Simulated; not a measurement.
Relaxed Sb (A7 type, space group R-3m):

```yaml
crystal:
  lattice:
    - [2.13423, 1.23220, 3.57258]
    - [-2.13423, 1.23220, 3.57258]
    - [0.00000, -2.46440, 3.57258]
  atoms:
    - { symbol: Sb, position: [0.23890, 0.23890, 0.23890] }
    - { symbol: Sb, position: [0.76110, 0.76110, 0.76110] }
```

Calculation: PBEsol-D3(BJ) (plane waves to 420 eV, PAW, scalar-relativistic). k mesh 11×11×11 (Γ-centred), Fermi-Dirac smearing 0.05 eV. With partly filled bands, energies and forces of such displacements shift with the k mesh and the smearing. Sb was relaxed with its symmetry unable to fall. Spin-orbit coupling is left out, though Sb is heavy.

One atom of the cell was then moved (with its periodic images), all else fixed, and the forces (eV/Å) came out as:

| atom | Fx | Fy | Fz |
|---|---|---|---|
| Sb1 | 0.806 | 1.387 | 0.969 |
| Sb2 | -0.806 | -1.387 | -0.969 |

With two atoms only their relative shift counts; take Sb1 as fixed.

Problem. Sb2 was moved along the Cartesian direction (1, 1, 0) or its opposite. By which vector (Å)?

Solution. Sb2, by (0.33, 0.33, 0.00), 0.46 Å in all.

(For displaced atoms, the force is minus the slope of the energy, and its curvature is a force constant, which sets phonon frequencies.)
